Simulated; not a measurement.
ZnPt (L1₀ or tetragonal B2, P4/mmm), a = 2.877 Å, b = 2.877 Å, c = 3.526 Å, α = 90.00°, β = 90.00°, γ = 90.00°.

Relaxed with PBE.

**Question.** Which orbitals make up the states near the Fermi level in DFT-PBE with PAW potentials?

**Answer.** Within 0.5 eV of the Fermi level: Pt 5d 41 %, Pt 6s 15 %, Zn 4s 15 %, outside the projected shells 27 %. Projections are on Löwdin-orthogonalised atomic valence shells; empty p or d shells of many metals are not among them.

**Question.** Tabulate the density of states.

**Answer.** States/eV per cell of 2 atoms, in 0.25 eV bins, energy from the Fermi level.

| E (eV) | total | Zn 3d | Pt 5d | Zn 4s |
|---|---|---|---|---|
| -7.85 | 0.91 | 0.39 | 0.08 | 0.19 |
| -7.60 | 3.93 | 2.82 | 0.41 | 0.29 |
| -7.35 | 8.84 | 7.55 | 0.79 | 0.21 |
| -7.10 | 10.76 | 9.93 | 0.62 | 0.13 |
| -6.85 | 12.09 | 11.54 | 0.37 | 0.12 |
| -6.60 | 4.11 | 3.71 | 0.13 | 0.15 |
| -6.35 | 0.99 | 0.57 | 0.11 | 0.16 |
| -6.10 | 0.82 | 0.26 | 0.19 | 0.23 |
| -5.85 | 0.86 | 0.23 | 0.26 | 0.24 |
| -5.60 | 1.03 | 0.27 | 0.39 | 0.22 |
| -5.35 | 1.30 | 0.28 | 0.67 | 0.21 |
| -5.10 | 1.16 | 0.26 | 0.63 | 0.16 |
| -4.85 | 0.82 | 0.09 | 0.55 | 0.06 |
| -4.60 | 1.80 | 0.17 | 1.33 | 0.08 |
| -4.35 | 2.79 | 0.23 | 2.18 | 0.10 |
| -4.10 | 2.39 | 0.17 | 1.95 | 0.05 |
| -3.85 | 2.54 | 0.18 | 2.14 | 0.04 |
| -3.60 | 2.77 | 0.17 | 2.36 | 0.06 |
| -3.35 | 2.55 | 0.13 | 2.16 | 0.08 |
| -3.10 | 2.37 | 0.10 | 2.03 | 0.05 |
| -2.85 | 1.86 | 0.08 | 1.61 | 0.03 |
| -2.60 | 1.58 | 0.07 | 1.37 | 0.03 |
| -2.35 | 2.25 | 0.08 | 1.99 | 0.04 |
| -2.10 | 3.62 | 0.13 | 3.26 | 0.07 |
| -1.85 | 3.42 | 0.12 | 3.06 | 0.07 |
| -1.60 | 3.59 | 0.11 | 3.19 | 0.09 |
| -1.35 | 1.64 | 0.04 | 1.31 | 0.08 |
| -1.10 | 1.20 | 0.03 | 0.90 | 0.08 |
| -0.85 | 0.67 | 0.02 | 0.38 | 0.08 |
| -0.60 | 0.58 | 0.01 | 0.30 | 0.08 |
| -0.35 | 0.53 | 0.01 | 0.25 | 0.07 |
| -0.10 | 0.48 | 0.01 | 0.21 | 0.07 |
| 0.15 | 0.41 | 0.01 | 0.15 | 0.07 |
| 0.40 | 0.38 | 0.01 | 0.12 | 0.06 |
| 0.65 | 0.40 | 0.01 | 0.12 | 0.06 |
| 0.90 | 0.45 | 0.01 | 0.14 | 0.06 |
| 1.15 | 0.90 | 0.01 | 0.37 | 0.07 |
| 1.40 | 0.76 | 0.01 | 0.25 | 0.09 |
| 1.65 | 0.64 | 0.00 | 0.17 | 0.09 |
| 1.90 | 0.57 | 0.00 | 0.13 | 0.09 |
| 2.15 | 0.52 | 0.00 | 0.10 | 0.09 |
| 2.40 | 0.50 | 0.00 | 0.08 | 0.09 |
| 2.65 | 0.48 | 0.00 | 0.06 | 0.11 |
| 2.90 | 0.46 | 0.00 | 0.05 | 0.13 |
| 3.15 | 0.45 | 0.00 | 0.05 | 0.10 |
| 3.40 | 0.56 | 0.00 | 0.07 | 0.13 |
| 3.65 | 0.75 | 0.01 | 0.09 | 0.22 |
| 3.90 | 0.72 | 0.00 | 0.07 | 0.21 |
| 4.15 | 0.74 | 0.00 | 0.07 | 0.22 |
| 4.40 | 0.73 | 0.00 | 0.06 | 0.19 |
| 4.65 | 0.68 | 0.00 | 0.05 | 0.17 |

The workflow started from a Materials Project entry (that database holds measured and hypothetical structures alike); the Crystallography Open Database files this formula in space group No. 123, but the cells were not matched. Whether it is the stable phase at ambient conditions was not checked. The cell was relaxed with PBE under the symmetry of its start; its stability against distortions is not shown here. No spin polarisation was allowed. Axis ratios of metals converge slowly with the k-mesh, so a and c are less sure than the volume. Spin–orbit coupling is left out wherever it is not named.

Potentials: the later of the program's two PAW sets.
